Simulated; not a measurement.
A comparison from first-principles data. The layers that confine heat around a phase-change memory cell, and thermal barrier coatings, want the lowest attainable thermal conductivity.

The yardstick is sapphire. High-temperature limit of the Cahill–Pohl model. A layer 5 nm thick carries 2 GW/m².

Computed with a plane-wave PAW program. v_l, v_t, Young's modulus: r²SCAN, elastic tensor, Hill average; volume per atom: r²SCAN, relaxed cell; gap: r²SCAN.

Model phases, started by placing the elements on a structure type or from a typed cell, with no claim that they are known: Al2O3 (bixbyite); ZrO2 (Pbca, oP24). Over 15 meV/atom above the lowest phase of their formula at hand: Al2O3 (bixbyite) (40 meV/atom, r²SCAN), polar orthorhombic HfO2 (21 meV/atom, r²SCAN), ZrO2 (Pbca, oP24) (60 meV/atom, r²SCAN). Spin–orbit coupling is left out unless named; in separate runs it moves the gap by LiTaO3 −0.12 eV (r²SCAN), polar orthorhombic HfO2 −0.05 eV (r²SCAN); it moves the gap of HfSiO4, CdIn2O4, ZrO2 (Pbca, oP24) by under 0.05 eV.

```
crystal                          v_l (km/s)  v_t (km/s)  V (Å³/atom)  Young's modulus (GPa)  E_g (eV)
-------------------------------  ----------  ----------  -----------  ---------------------  --------
α-quartz SiO2                          6.07        4.09        12.62                   95.7      6.60
HfSiO4 (I4₁/amd)                       7.49        4.06        10.78                    296      6.00
Al2O3 (bixbyite)                      10.48        6.07         8.77                    355      6.31
CdIn2O4 (spinel)                       5.52        2.62        13.91                    129      1.57
LiTaO3 (R3c)                           5.88        3.53        10.51                    226      4.35
polar orthorhombic HfO2 (Pca2₁)        6.03        3.37        11.13                    302      4.94
sapphire (α-Al2O3), reference         10.93        6.43         8.50                    408      7.14
ZrO2 (Pbca, oP24)                      7.34        3.71        13.35                    187      4.37
```

Definitions used: κ_min = k_B n^(2/3)(v_l + 2v_t)/2.48 = 0.5567 (v_l + 2v_t)/V^(2/3); drop = flux × thickness/κ_min; relative value = κ_min/κ_min,ref.

Task: Compute κ_min, temperature drop and relative κ_min for LiTaO3, showing the steps.

Result: 
κ_min = 0.5567 × (5.88 + 2 × 3.53)/10.51^(2/3) = 1.501 W/(m·K); temperature drop: 2 GW/m² × 5 nm/1.501 = 6.7 K; relative κ_min: 1.501/3.180 = 0.47.

Task: Rank all rows by relative κ_min, lowest first.

Result: The same steps for every row:

```
crystal                          κ_min (W/(m·K))  temperature drop (K)  κ_min (relative)
-------------------------------  ---------------  --------------------  ----------------
α-quartz SiO2                              1.464                   6.8              0.46
HfSiO4 (I4₁/amd)                           1.781                   5.6              0.56
Al2O3 (bixbyite)                           2.961                   3.4              0.93
CdIn2O4 (spinel)                           1.036                   9.7              0.33
LiTaO3 (R3c)                               1.501                   6.7              0.47
polar orthorhombic HfO2 (Pca2₁)            1.426                   7.0              0.45
sapphire (α-Al2O3), reference              3.180                   3.1              1.00
ZrO2 (Pbca, oP24)                          1.460                   6.8              0.46
```

Ranking by relative κ_min, lowest first: CdIn2O4 (0.33 ± 0.0072), polar orthorhombic HfO2 (0.45 ± 0.010) ≈ α-quartz SiO2 (0.46 ± 0.010) ≈ ZrO2 (Pbca, oP24) (0.46 ± 0.010) ≈ LiTaO3 (0.47 ± 0.011), HfSiO4 (0.56 ± 0.012), Al2O3 (bixbyite) (0.93 ± 0.021), sapphire (1.00 ± 0.022). The ± follows from allowances picked for this note (v_l 3 %, v_t 3 %, volume per atom 1 %), carried to first order and added in quadrature, each row's own inputs moving alone; ≈ joins neighbours closer than their two ± added in quadrature. 7 of the 7 others clearly beat the reference on this figure.

Task: How does κ_min vary with Young's modulus across these crystals?

Result: κ_min rises with Young's modulus in these rows (rank correlation 0.67 over 8 rows). The usual reason: stiff bonds mean fast sound.

κ_min estimates the floor for disordered forms near or above the Debye temperature; it is no prediction for the crystal, which as a rule conducts more, and far more where bonds are stiff. Only crystals with gaps over 1.2 eV at this level were drawn, so that electrons carry little heat when undoped. Where several phases of a formula are at hand, those over 0.1 eV/atom above the lowest were not drawn (by r²SCAN where it compared them, else by the largest value; a layered or molecular lowest phase counts only with a dispersion term); other phases could lie lower still. Crystals of Pb, Bi, Tl or Hg, those whose gap spin–orbit coupling moves by over 0.3 eV, and those of Te, I or Sb with no such test at hand were not drawn. Values belong to the structures named, which need not be the stable ones; other polymorphs differ. The rows are a sample and no shortlist: familiar crystals first, some related and some not, whatever their agreement with measurement; tables with many equal figures were not kept. Limits of the draw: no hydrogen; for moduli and speeds, an anisotropy index under 2.5, no layered crystals; no unfamiliar magnets, and cubic perovskites only if shown or known to be stable. As a rule kept out of such tables: 4f compounds, open-shell compounds run without a Hubbard term, cells found unstable in the tests at hand, cells close to a higher symmetry, and runs set to a pressure or over 12 % in volume from the crystal's fullest run.
